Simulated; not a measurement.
YSi2Ru2:
```cif
data_Ru4Si4Y2
_chemical_formula_sum 'Y2 Si4 Ru4'
_space_group_name_H-M_alt 'I4/mmm'
_space_group_IT_number 139
_space_group_name_Hall '-I 4 2'
_cell_length_a 4.17879
_cell_length_b 4.17879
_cell_length_c 9.59168
_cell_angle_alpha 90.000
_cell_angle_beta 90.000
_cell_angle_gamma 90.000
loop_
_atom_site_label
_atom_site_type_symbol
_atom_site_symmetry_multiplicity
_atom_site_Wyckoff_symbol
_atom_site_fract_x
_atom_site_fract_y
_atom_site_fract_z
_atom_site_occupancy
Y1 Y 2 a 0.00000 0.00000 0.00000 1
Si1 Si 4 e 0.00000 0.00000 0.36824 1
Ru1 Ru 4 d 0.00000 0.50000 0.25000 1
```
(The calculation used a cell of 5 atoms; values per cell refer to that cell.)

Relaxed with PBE (plane waves, PAW). Indices refer to the conventional cell of I4/mmm, a = b = 4.1788 Å, c = 9.5917 Å, α = β = γ = 90.00°.

Problem. Simulate the powder diffraction pattern (neutron, λ = 1.5401 Å; lines above 1 %) up to 2θ = 90°.

Solution. Simulated powder pattern, neutron, λ = 1.5401 Å (kinematic, ideal powder, no thermal factors, coherent scattering alone; the 30 strongest lines at most, above 1 %, up to 2θ = 90°):

```tsv
2θ (°)	d (Å)	I/Imax (%)	hkl
18.48	4.796	9.7	(002)
23.19	3.831	2.3	(101)
35.31	2.539	47	(103)
35.65	2.516	100	(112)
37.46	2.398	9.5	(004)
43.25	2.089	72	(200)
47.41	1.916	6.7	(202)
48.86	1.862	27	(114)
49.64	1.834	1.1	(211)
52.42	1.743	17	(105)
57.02	1.613	41	(213)
58.53	1.575	18	(204)
62.83	1.477	39	(220)
66.10	1.412	4.0	(222)
66.42	1.406	46	(116)
70.24	1.339	22	(215)
74.17	1.277	14	(303)
74.38	1.274	61	(312)
74.68	1.270	1.2	(206)
75.50	1.258	13	(224)
79.92	1.199	14	(008)
83.42	1.157	25	(314)
86.19	1.127	8.8	(305)
89.94	1.090	23	(323)
```

The workflow started from a Materials Project entry (that database holds measured and hypothetical structures alike); the Crystallography Open Database files this formula in space group No. 139, but the cells were not matched. Whether it is the stable phase at ambient conditions was not checked. The cell was relaxed with PBE under the symmetry of its start; whether a distortion lowers the energy is not shown. The run is not spin-polarised.

Potentials: the earlier of the program's two PAW sets.
